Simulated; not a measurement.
Unnamed-code input:

Unnamed-code input:
```yaml
crystal:
  lattice:
    - [-3.6353964237, 3.6353964237, 3.6353964237]
    - [3.6353964237, -3.6353964237, 3.6353964237]
    - [3.6353964237, 3.6353964237, -3.6353964237]
  atoms:
    - { symbol: Na, position: [0.5, 0.0, 0.5] }
    - { symbol: Na, position: [0.0, 0.5, 0.5] }
    - { symbol: Na, position: [0.5, 0.5, 0.0] }
    - { symbol: Sb, position: [0.0, 0.0, 0.0] }
    - { symbol: Se, position: [0.0, 0.0, 0.3950064424] }
    - { symbol: Se, position: [0.0, 0.3950064424, 0.0] }
    - { symbol: Se, position: [0.6049935576, 0.6049935576, 0.6049935576] }
    - { symbol: Se, position: [0.3950064424, 0.0, 0.0] }
kpoints:
  mp_grid: { grid: [6, 6, 6] }
hamiltonian:
  xc: lda
  pseudopotentials: { kind: paw }
scf:
  occupations: { method: fixed }
elastic: { mode: relaxed_ion, stencil: two_point, amplitude: 0.005, f_tol: 0.0005 }
output: { polarization: {} }
```

Output (shortened):

```
Pseudopotentials: kind: paw
Pseudopotential: Na, paw, valence charge 9
Pseudopotential: Sb, paw, valence charge 15
Pseudopotential: Se, paw, valence charge 16
Functional definition: SPW92
Crystal: 8 atoms, lattice volume = 192.183 Å³
Basis set: ecut = 420 eV, 3781 PW (Γ)
Bands: 64, of which v1, the nominal top of the filled ones, is band 53 counted from 1 (52 counted from 0)
Symmetry: 24 space group operations
Space group: I-43m (ITA 217), of the structure as read, at distance tolerance 5.8e-5 Å
k-points: 16 of 216 (time reversal used)
PAW frozen core: Na, regenerated for the run's functional, and the local potential with it
PAW frozen core: Sb, regenerated for the run's functional, and the local potential with it
PAW frozen core: Se, regenerated for the run's functional, and the local potential with it
Initial wavefunctions: pseudopotential atomic-orbital guess
Eigensolver: davidson
Functional: x = slater, c = lda
all-band conjugate gradients solve this SCF's bands
SCF 1 converged in 12 iterations: F = -32274.301521 eV  dr2 = 1.57e-14
Crystal: 8 atoms, lattice volume = 191.222 Å³
Symmetry: 8 space group operations
k-points: 30 of 216 (time reversal used)
Initial density: handed on by an earlier stage of this run
Initial wavefunctions: pseudopotential atomic-orbital guess (no wavefunctions were taken with the density)
SCF 2 converged in 12 iterations: F = -32274.300423 eV  dr2 = 1.08e-14
relax step   1: F+E_penalty+E_count = -32274.30042308 eV  Δ(F+E_penalty+E_count) = +0.000e0 eV  max|allowed force component| = 3.780e-2 eV/Å  Δτ_max = 0.0000 Å  (12 SCF iters, accepted)
density extrapolation: transplant  |δρ|_rms = 3.628e-2 e/Å³  SAD shift = 4.016e-2 e/Å³
Crystal: 8 atoms, lattice volume = 191.222 Å³
Initial wavefunctions: those handed on with the density
SCF 3 converged in 10 iterations: F = -32274.300807 eV  dr2 = 6.72e-15
relax step   2: F+E_penalty+E_count = -32274.30080714 eV  Δ(F+E_penalty+E_count) = -3.841e-4 eV  max|allowed force component| = 1.424e-2 eV/Å  Δτ_max = 0.0079 Å  (10 SCF iters, accepted)
density extrapolation: transplant  |δρ|_rms = 3.627e-2 e/Å³  SAD shift = 1.085e-2 e/Å³
Crystal: 8 atoms, lattice volume = 191.222 Å³
SCF 4 converged in 8 iterations: F = -32274.300913 eV  dr2 = 8.25e-14
relax step   3: F+E_penalty+E_count = -32274.30091335 eV  Δ(F+E_penalty+E_count) = -1.062e-4 eV  max|allowed force component| = 2.158e-4 eV/Å  Δτ_max = 0.0021 Å  (8 SCF iters, accepted)
Crystal: 8 atoms, lattice volume = 191.222 Å³
SCF 5 converged in 2 iterations: F = -32274.300913 eV  dr2 = 2.96e-14
Crystal: 8 atoms, lattice volume = 193.144 Å³
Basis set: ecut = 420 eV, 3789 PW (Γ)
SCF 6 converged in 12 iterations: F = -32274.300439 eV  dr2 = 2.33e-14
relax step   1: F+E_penalty+E_count = -32274.30043908 eV  Δ(F+E_penalty+E_count) = +0.000e0 eV  max|allowed force component| = 3.756e-2 eV/Å  Δτ_max = 0.0000 Å  (12 SCF iters, accepted)
density extrapolation: transplant  |δρ|_rms = 3.610e-2 e/Å³  SAD shift = 4.036e-2 e/Å³
Crystal: 8 atoms, lattice volume = 193.144 Å³
SCF 7 converged in 10 iterations: F = -32274.300815 eV  dr2 = 7.13e-15
relax step   2: F+E_penalty+E_count = -32274.30081496 eV  Δ(F+E_penalty+E_count) = -3.759e-4 eV  max|allowed force component| = 1.492e-2 eV/Å  Δτ_max = 0.0080 Å  (10 SCF iters, accepted)
density extrapolation: transplant  |δρ|_rms = 3.611e-2 e/Å³  SAD shift = 1.138e-2 e/Å³
Crystal: 8 atoms, lattice volume = 193.144 Å³
SCF 8 converged in 8 iterations: F = -32274.300930 eV  dr2 = 9.07e-14
relax step   3: F+E_penalty+E_count = -32274.30093002 eV  Δ(F+E_penalty+E_count) = -1.151e-4 eV  max|allowed force component| = 1.854e-4 eV/Å  Δτ_max = 0.0023 Å  (8 SCF iters, accepted)
Crystal: 8 atoms, lattice volume = 193.144 Å³
SCF 9 converged in 2 iterations: F = -32274.300930 eV  dr2 = 2.92e-14
Crystal: 8 atoms, lattice volume = 192.182 Å³
Symmetry: 4 space group operations
k-points: 46 of 216 (time reversal used)
SCF 10 converged in 12 iterations: F = -32274.301087 eV  dr2 = 1.37e-14
relax step   1: F+E_penalty+E_count = -32274.30108747 eV  Δ(F+E_penalty+E_count) = +0.000e0 eV  max|allowed force component| = 6.958e-2 eV/Å  Δτ_max = 0.0000 Å  (12 SCF iters, accepted)
density extrapolation: transplant  |δρ|_rms = 3.619e-2 e/Å³  SAD shift = 2.435e-2 e/Å³
Crystal: 8 atoms, lattice volume = 192.182 Å³
SCF 11 converged in 10 iterations: F = -32274.301276 eV  dr2 = 1.66e-14
relax step   2: F+E_penalty+E_count = -32274.30127613 eV  Δ(F+E_penalty+E_count) = -1.887e-4 eV  max|allowed force component| = 2.933e-2 eV/Å  Δτ_max = 0.0046 Å  (10 SCF iters, accepted)
density extrapolation: transplant  |δρ|_rms = 3.619e-2 e/Å³  SAD shift = 1.210e-2 e/Å³
Crystal: 8 atoms, lattice volume = 192.182 Å³
SCF 12 converged in 9 iterations: F = -32274.301373 eV  dr2 = 2.72e-14
relax step   3: F+E_penalty+E_count = -32274.30137295 eV  Δ(F+E_penalty+E_count) = -9.683e-5 eV  max|allowed force component| = 5.147e-3 eV/Å  Δτ_max = 0.0023 Å  (9 SCF iters, accepted)
density extrapolation: transplant  |δρ|_rms = 3.619e-2 e/Å³  SAD shift = 7.508e-3 e/Å³
Crystal: 8 atoms, lattice volume = 192.182 Å³
SCF 13 converged in 9 iterations: F = -32274.301403 eV  dr2 = 2.30e-14
relax step   4: F+E_penalty+E_count = -32274.30140339 eV  Δ(F+E_penalty+E_count) = -3.044e-5 eV  max|allowed force component| = 3.845e-3 eV/Å  Δτ_max = 0.0025 Å  (9 SCF iters, accepted)
density extrapolation: transplant  |δρ|_rms = 3.619e-2 e/Å³  SAD shift = 1.610e-2 e/Å³
Crystal: 8 atoms, lattice volume = 192.182 Å³
SCF 14 converged in 10 iterations: F = -32274.301438 eV  dr2 = 1.47e-14
relax step   5: F+E_penalty+E_count = -32274.30143801 eV  Δ(F+E_penalty+E_count) = -3.462e-5 eV  max|allowed force component| = 7.529e-4 eV/Å  Δτ_max = 0.0061 Å  (10 SCF iters, accepted)
density extrapolation: transplant  |δρ|_rms = 3.619e-2 e/Å³  SAD shift = 3.149e-3 e/Å³
Crystal: 8 atoms, lattice volume = 192.182 Å³
SCF 15 converged in 9 iterations: F = -32274.301438 eV  dr2 = 1.93e-14
relax step   6: F+E_penalty+E_count = -32274.30143791 eV  Δ(F+E_penalty+E_count) = +1.029e-7 eV  max|allowed force component| = 1.649e-3 eV/Å  Δτ_max = 0.0009 Å  (9 SCF iters, rejected (line search))
density extrapolation: transplant  |δρ|_rms = 3.619e-2 e/Å³  SAD shift = 1.935e-3 e/Å³
Crystal: 8 atoms, lattice volume = 192.182 Å³
SCF 16 converged in 9 iterations: F = -32274.301439 eV  dr2 = 7.73e-15
relax step   7: F+E_penalty+E_count = -32274.30143873 eV  Δ(F+E_penalty+E_count) = -7.137e-7 eV  max|allowed force component| = 2.722e-4 eV/Å  Δτ_max = 0.0004 Å  (9 SCF iters, accepted)
Crystal: 8 atoms, lattice volume = 192.182 Å³
SCF 17 converged in 2 iterations: F = -32274.301439 eV  dr2 = 2.96e-15
Crystal: 8 atoms, lattice volume = 192.182 Å³
SCF 18 converged in 12 iterations: F = -32274.301087 eV  dr2 = 1.34e-14
relax step   1: F+E_penalty+E_count = -32274.30108749 eV  Δ(F+E_penalty+E_count) = +0.000e0 eV  max|allowed force component| = 6.958e-2 eV/Å  Δτ_max = 0.0000 Å  (12 SCF iters, accepted)
density extrapolation: transplant  |δρ|_rms = 3.619e-2 e/Å³  SAD shift = 2.435e-2 e/Å³
Crystal: 8 atoms, lattice volume = 192.182 Å³
SCF 19 converged in 10 iterations: F = -32274.301276 eV  dr2 = 1.51e-14
relax step   2: F+E_penalty+E_count = -32274.30127613 eV  Δ(F+E_penalty+E_count) = -1.886e-4 eV  max|allowed force component| = 2.933e-2 eV/Å  Δτ_max = 0.0046 Å  (10 SCF iters, accepted)
density extrapolation: transplant  |δρ|_rms = 3.619e-2 e/Å³  SAD shift = 1.209e-2 e/Å³
Crystal: 8 atoms, lattice volume = 192.182 Å³
SCF 20 converged in 9 iterations: F = -32274.301373 eV  dr2 = 2.79e-14
relax step   3: F+E_penalty+E_count = -32274.30137296 eV  Δ(F+E_penalty+E_count) = -9.682e-5 eV  max|allowed force component| = 5.147e-3 eV/Å  Δτ_max = 0.0023 Å  (9 SCF iters, accepted)
density extrapolation: transplant  |δρ|_rms = 3.619e-2 e/Å³  SAD shift = 7.507e-3 e/Å³
Crystal: 8 atoms, lattice volume = 192.182 Å³
SCF 21 converged in 9 iterations: F = -32274.301403 eV  dr2 = 2.41e-14
relax step   4: F+E_penalty+E_count = -32274.30140339 eV  Δ(F+E_penalty+E_count) = -3.043e-5 eV  max|allowed force component| = 3.845e-3 eV/Å  Δτ_max = 0.0025 Å  (9 SCF iters, accepted)
density extrapolation: transplant  |δρ|_rms = 3.619e-2 e/Å³  SAD shift = 1.610e-2 e/Å³
Crystal: 8 atoms, lattice volume = 192.182 Å³
SCF 22 converged in 10 iterations: F = -32274.301438 eV  dr2 = 1.42e-14
relax step   5: F+E_penalty+E_count = -32274.30143801 eV  Δ(F+E_penalty+E_count) = -3.462e-5 eV  max|allowed force component| = 7.528e-4 eV/Å  Δτ_max = 0.0061 Å  (10 SCF iters, accepted)
density extrapolation: transplant  |δρ|_rms = 3.619e-2 e/Å³  SAD shift = 3.149e-3 e/Å³
Crystal: 8 atoms, lattice volume = 192.182 Å³
SCF 23 converged in 9 iterations: F = -32274.301438 eV  dr2 = 1.92e-14
relax step   6: F+E_penalty+E_count = -32274.30143790 eV  Δ(F+E_penalty+E_count) = +1.034e-7 eV  max|allowed force component| = 1.649e-3 eV/Å  Δτ_max = 0.0009 Å  (9 SCF iters, rejected (line search))
density extrapolation: transplant  |δρ|_rms = 3.619e-2 e/Å³  SAD shift = 1.935e-3 e/Å³
Crystal: 8 atoms, lattice volume = 192.182 Å³
SCF 24 converged in 9 iterations: F = -32274.301439 eV  dr2 = 7.92e-15
relax step   7: F+E_penalty+E_count = -32274.30143872 eV  Δ(F+E_penalty+E_count) = -7.136e-7 eV  max|allowed force component| = 2.722e-4 eV/Å  Δτ_max = 0.0004 Å  (9 SCF iters, accepted)
Crystal: 8 atoms, lattice volume = 192.182 Å³
SCF 25 converged in 2 iterations: F = -32274.301439 eV  dr2 = 3.02e-15
SCF converged after 12 iterations
Free energy (F): -32274.301521 eV
Harris-Foulkes:  -32274.301521 eV  (|F-HF|=7.28e-12)
Internal energy: -32274.301521 eV  (E = F + TS)
E sigma→0 (E₀):  -32274.301521 eV
Fermi energy:    6.144884 eV
--- Per-component energies (eV) ---
  E_band       = -2405.279873
  E_kinetic    = 1051.390697
  E_local      = -15439.330693  (includes V_loc(G=0)·N_el)
  E_nonlocal   = -1638.396779
  E_hartree    = 7015.114411
  E_xc         = -669.140398
  E_vxc        = -643.469689  (∫ρ·V_xc dr)
  E_paw        = -12470.378888  (= ΣΔE_a)
  E_vpaw       = 234.300279  (= ΣTr[D̂ρ^β])
  E_aug_tail   = -0.002503  (compensation charges beyond the density's cutoff)
  E_ewald      = -10133.408309
  E_core_change = 9.850943  (= ΣΔE_core)
  E_smearing   =  0.000000  (= −TS)
  E_closure    = 0.000000  (closes the sum)
  Σ components = -32274.301521   (vs F -32274.301521, Δ=0.00e0)
--- Forces (eV/Å), atoms counted from 1 ---
  atom   1  Na     0.00000000     0.00000000     0.00000000
  atom   2  Na     0.00000000     0.00000000     0.00000000
  atom   3  Na     0.00000000     0.00000000     0.00000000
  atom   4  Sb     0.00000000     0.00000000     0.00000000
  atom   5  Se    -0.00000940    -0.00000940     0.00000940
  atom   6  Se    -0.00000940     0.00000940    -0.00000940
  atom   7  Se     0.00000940     0.00000940     0.00000940
  atom   8  Se     0.00000940    -0.00000940    -0.00000940
  max |Σ_I F_I| component: 6.07e-18 eV/Å
--- Stress (GPa, compression-positive) ---
       -0.000483       0.000000       0.000000
        0.000000      -0.000483       0.000000
        0.000000       0.000000      -0.000483
  P = ⅓ Tr σ = -0.0005 GPa (-0.005 kbar)
  The stress holds the Pulay correction. Without it, at fixed plane waves, as pw.x and ABINIT print it: P = -0.0243 GPa
  The stress includes an estimate of the error left by incomplete SCF convergence (largest component  0.0000 GPa; it does not cover the PAW one-centre terms).
--- Band table (eV; the first three rows and the last of 16) ---
  k-point 0: bands = ["-44.5498", "-44.5483", "-44.5483", "-40.8737", "-40.8736", "-40.8736", "-40.8736", "-40.8049", "-40.8049", "-40.8047", "-40.8047", "-40.8047", "-40.8043", "-40.8043", "-40.8043", "-40.6219", "-40.6219", "-40.6217", "-40.6217", …
  k-point 1: bands = ["-44.5497", "-44.5484", "-44.5483", "-40.8737", "-40.8736", "-40.8736", "-40.8736", "-40.8049", "-40.8049", "-40.8047", "-40.8047", "-40.8047", "-40.8044", "-40.8044", "-40.8044", "-40.6219", "-40.6219", "-40.6218", "-40.6217", …
  k-point 2: bands = ["-44.5495", "-44.5486", "-44.5483", "-40.8737", "-40.8736", "-40.8736", "-40.8736", "-40.8048", "-40.8048", "-40.8047", "-40.8046", "-40.8046", "-40.8045", "-40.8045", "-40.8044", "-40.6219", "-40.6218", "-40.6218", "-40.6217", …
  k-point 15: bands = ["-44.5493", "-44.5493", "-44.5478", "-40.8738", "-40.8736", "-40.8736", "-40.8736", "-40.8047", "-40.8047", "-40.8047", "-40.8046", "-40.8046", "-40.8046", "-40.8045", "-40.8045", "-40.6218", "-40.6218", "-40.6218", "-40.6218", …
  band table: 64 of 64 bands, residual norms ≤ 1.0e-3 eV
--- Elastic constants: 2 strain directions × 2 members + reference (group order 24) ---
  dense FFT box of the reference and of every strained cell: 45×45×45
  strains applied: 11, 23; error gains: componentwise 1.00 (the most a stress slope's error grows in a printed constant), spectral 1.73 (1 for all six strains …
  C = ∂σ_k/∂η_j (tension-positive GPa; Voigt order 11 22 33 23 13 12):
        40.542     19.113     19.113      0.000      0.000      0.000
        19.113     40.542     19.113      0.000      0.000      0.000
        19.113     19.113     40.542      0.000      0.000      0.000
         0.000      0.000      0.000      5.586      0.000      0.000
         0.000      0.000      0.000      0.000      5.586      0.000
         0.000      0.000      0.000      0.000      0.000      5.586
  reference stress σ⁰ (GPa):      0.000      0.000      0.000      0.000      0.000      0.000
  moduli (Voigt/Reuss/Hill, GPa): K = 26.26/26.26/26.26   G = 7.64/6.91/7.27   E = 19.98   ν = 0.373
  mechanically stable: yes (min eigenvalue of sym C = 5.59 GPa)
  e, the proper piezoelectric tensor (elastic.mode: relaxed_ion; C/m²; rows x y z; Voigt order 11 22 33 23 13 12):
       0.00000    0.00000    0.00000    0.64734    0.00000    0.00000
       0.00000    0.00000    0.00000    0.00000    0.64734    0.00000
       0.00000    0.00000    0.00000    0.00000    0.00000    0.64734
  ±, each entry's uncertainty from the finite density of the strings (C/m²), an estimate: the size of the correction for it that the entry includes:
       0.00000    0.00000    0.00000    0.00317    0.00000    0.00000
       0.00000    0.00000    0.00000    0.00000    0.00317    0.00000
       0.00000    0.00000    0.00000    0.00000    0.00000    0.00317
  strain η (Voigt 11):  stress-route row diagonal C_11 = 40.54 GPa, energy-path curvature d²(F+E_count+ΔE)/dδ²/Ω₀ = 40.56 GPa
         δ    σ_11 (GPa)             F (eV)   n_scf  n_hpsi   n_pw
    -5.000e-3      -0.2067      -32274.3009133       2   13244   3781   relax 3 steps, max|allowed force component| 2.16e-4 eV/Å
     5.000e-3       0.1987      -32274.3009300       2   13232   3791   relax 3 steps, max|allowed force component| 1.85e-4 eV/Å
  strain η (Voigt 23):  stress-route row diagonal C_44 = 5.59 GPa, energy-path curvature d²(F+E_count+ΔE)/dδ²/Ω₀ = 5.57 GPa
         δ    σ_23 (GPa)             F (eV)   n_scf  n_hpsi   n_pw
    -5.000e-3      -0.0279      -32274.3014387       2   20111   3783   relax 7 steps, max|allowed force component| 2.72e-4 eV/Å
     5.000e-3       0.0279      -32274.3014387       2   20134   3783   relax 7 steps, max|allowed force component| 2.72e-4 eV/Å
--- Formal polarisation (Berry phase): one branch of a lattice of values; only differences between neighbouring runs are physical ---
  axis  mesh            electronic          ionic      p = total  spread (rad)  least overlap  resolved gap  δp at fixed H ≤   (phases in cycles; p mod 1 …
  b1    6×6×6           0.00000000    25.00000000    25.00000000      0.000000         0.8812        0.7575           1.5e-5
  b2    6×6×6           0.00000000    25.00000000    25.00000000      0.000000         0.8812        0.7575           1.5e-5
  b3    6×6×6           0.00000000    25.00000000    25.00000000      0.000000         0.8812        0.7575           1.5e-5
  quantum along a1:   0.03276401 e/Å² =    52.493735 µC/cm²
  quantum along a2:   0.03276401 e/Å² =    52.493735 µC/cm²
  quantum along a3:   0.03276401 e/Å² =    52.493735 µC/cm²
  P = (  0.47290779,   0.47290779,   0.47290779) e/Å² = (  757.681808,   757.681808,   757.681808) µC/cm²  (mod the quanta)
```

Cost: about 18 core-minutes (a rough figure) on shared cores.

The first step of the workflow began from a Materials Project structure, measured or hypothetical; the Crystallography Open Database files this formula in space group No. 217, but the cells were not matched. Its standing as an ambient phase is unchecked. Symmetry was held in the LDA relaxation; of distortions, only those at the zone centre were tested. Spin–orbit coupling is left out wherever it is not named.

Potentials: the later of the program's two PAW sets.

The unnamed code is a plane-wave DFT program.
